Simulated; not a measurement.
B13C2:
```
B13C2
1.0
    2.81786     1.62689     4.01800
   -2.81786     1.62689     4.01800
    0.00000    -3.25379     4.01800
B C
13 2
Cartesian
  0.00000   0.00000   6.02700
  1.36650  -0.78895   7.73571
 -1.36650   0.78895   4.31829
  0.00000   1.57790   7.73571
  0.00000  -1.57790   4.31829
 -1.36650  -0.78895   7.73571
  1.36650   0.78895   4.31829
 -0.88905   0.51329   1.36517
  0.88905  -0.51329  10.68882
  0.00000  -1.02658   1.36517
  0.00000   1.02658  10.68882
  0.88905   0.51329   1.36517
 -0.88905  -0.51329  10.68882
  0.00000   0.00000   7.46934
  0.00000   0.00000   4.58465
```

Relaxed with PBEsol. Special points in fractions of this cell's reciprocal vectors: Γ (0.000, 0.000, 0.000); T (0.500, 0.500, 0.500); H2 (0.724, 0.276, 0.500); H0 (0.500, -0.276, 0.276); L (0.500, 0.000, 0.000); S0 (0.388, -0.388, 0.000); S2 (0.612, 0.000, 0.388); F (0.500, 0.000, 0.500).

Problem. List the band energies nearest the Fermi level at these points for plane-wave PAW PBEsol.

Solution. In eV from the Fermi level; about four levels below and three above (degenerate sets whole), none deeper than 8.9 eV; points with the same levels are listed once.

| k | below | above |
|---|---|---|
| Γ | -1.25 -1.01 -0.58 -0.58 | 0.32 0.32 5.50 5.50 |
| T | -0.79 -0.54 -0.54 -0.03 | 3.62 3.62 4.58 |
| H2 | -1.13 -1.07 -0.67 -0.23 | 4.07 4.28 4.82 |
| L | -1.69 -1.39 -1.07 -0.66 | 0.36 3.19 3.95 |
| S0 | -1.55 -1.29 -0.08 -0.04 | 3.94 3.98 4.71 |
| F | -2.05 -1.71 -1.06 -0.10 | 0.37 3.85 4.57 |

Space group R-3m. The workflow started from a Materials Project entry (that database holds measured and hypothetical structures alike); the Crystallography Open Database copy checked does not list it. Whether it is the stable phase at ambient conditions was not checked. The cell is an ideally ordered one with an odd number of electrons (47), run without spin polarisation, and comes out metallic; real boron carbide is disordered and semiconducting, so these levels near the Fermi level are not those of a real sample. Symmetry was held in the PBEsol relaxation; its stability against distortions is not shown here.

Potentials: the later of the program's two PAW sets.
